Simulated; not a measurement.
## Debugging a calculation of Sn

Intended: Sn, PBE, plane waves and PAW. The input:

```yaml
crystal:
  lattice:
    - [-1.59075, 1.59075, 2.91565]
    - [1.59075, -1.59075, 2.91565]
    - [1.59075, 1.59075, -2.91565]
  atoms:
    - { symbol: Sn, position: [0.0808420389, -0.0069819824, 0.0235827867] }
basis:
  ecutwfc: 420
kpoints:
  mp_grid: { grid: [8, 8, 8] }
hamiltonian:
  xc: pbe
scf:
  occupations: { method: gaussian, width: 0.1 }
output:
  forces: true
  stress: true
  eigenvalues: true
relax:
  adjacent_minimum: "off"
  f_tol: 0.005
  max_steps: 3
  cell: { stress_tol: 0.05 }
```

Command:

```bash
dft run input.yaml --threads 1 --pin off --max-ram 2560MiB --backend cpu --events-out ev --progress --plain --runs-dir out
```

From the log (HF is the Harris–Foulkes energy, dr2 the density residual in eV):

```text
SCF iter   4: HF=-6024.084749 eV  Δρ=6.84e-5  dr2=1.17e-6
   ...
SCF 1 converged in 6 iterations: F = -6024.084748 eV  dr2 = 1.81e-9
relax step   1: F+E_penalty+E_count = -6024.08474821 eV  Δ(F+E_penalty+E_count) = +0.000e0 eV  max|allowed force component| = 0.000e0 eV/Å  Δτ_max = 0.0000 Å  P = -1.662 GPa  Ω = 29.512 Å³  (6 SCF iters, dr2 threshold 1.00e-7 eV, accepted)
Crystal: 1 atom, lattice volume = 28.393 Å³
Basis set: ecut = 420 eV, 557 PW (Γ), exchange–correlation on 50×50×50 points (8 copies of the dense FFT grid, shifted against one another)
Initial density: handed on by an earlier stage of this run
SCF 2 converged in 5 iterations: F = -6024.103890 eV  dr2 = 4.56e-9
relax step   2: F+E_penalty+E_count = -6024.10388952 eV  Δ(F+E_penalty+E_count) = -1.914e-2 eV  max|allowed force component| = 0.000e0 eV/Å  Δτ_max = 0.0000 Å  P = +0.016 GPa  Ω = 28.393 Å³  energy of the carried Pulay correction = +1.877e-4 eV  (5 SCF iters, dr2 threshold 1.00e-7 eV, accepted)
Crystal: 1 atom, lattice volume = 27.879 Å³
Basis set: ecut = 420 eV, 549 PW (Γ), exchange–correlation on 50×50×50 points (8 copies of the dense FFT grid, shifted against one another)
SCF iter   6: HF=-6024.136690 eV  Δρ=3.56e-6  dr2=3.81e-9
SCF iter   7: HF=-6024.136690 eV  Δρ=1.04e-6  dr2=3.78e-10
SCF iter   8: F=-6024.136690 eV  HF=-6024.136690 eV  Δρ=1.88e-7  dr2=9.94e-12
SCF 3 converged in 8 iterations: F = -6024.136690 eV  dr2 = 9.94e-12
relax step   3: F+E_penalty+E_count = -6024.13669009 eV  Δ(F+E_penalty+E_count) = -3.280e-2 eV  max|allowed force component| = 0.000e0 eV/Å  Δτ_max = 0.0000 Å  P = +0.315 GPa  Ω = 27.879 Å³  energy of the carried Pulay correction = +2.681e-4 eV  (8 SCF iters, accepted)
Step failed. What follows is not a result of the run: it is the report of the last solve that finished, which converged after 8 SCF iterations.
Free energy (F): -6024.136690 eV
E sigma→0 (E₀):  -6024.135406 eV
Entropy (-TS):   -0.002569 eV (-2.569 meV/atom)
Fermi energy:    10.619526 eV
--- Forces (eV/Å), atoms counted from 1 ---
  atom   1  Sn    -0.00000000     0.00000000     0.00000000
--- Stress (GPa, compression-positive) ---
        1.366392       0.000000       0.000000
        0.000000       1.366392       0.000000
        0.000000       0.000000      -1.873564
  P = ⅓ Tr σ = 0.2864 GPa (2.864 kbar)
```

**Question.** What is the cause?
A. Lattice vectors converted from bohr twice
B. A smearing that washes the moments out
C. A Hubbard U on a species that isn't in the cell
D. A relaxation cut at too few steps
E. A key that the program doesn't know

**Answer.** D. Forces or stress still stood over their tolerances at the last step allowed. The cure is more steps.

Fix:

```diff
 relax:
-  max_steps: 3
+  max_steps: 100
```

Result of the mended run: no gap, a pressure of 0.01 GPa.

Time of the mended run: 14 s on 1 thread of Intel(R) Xeon(R) Processor @ 2.70GHz (shared host), peak memory 0.33 GiB.

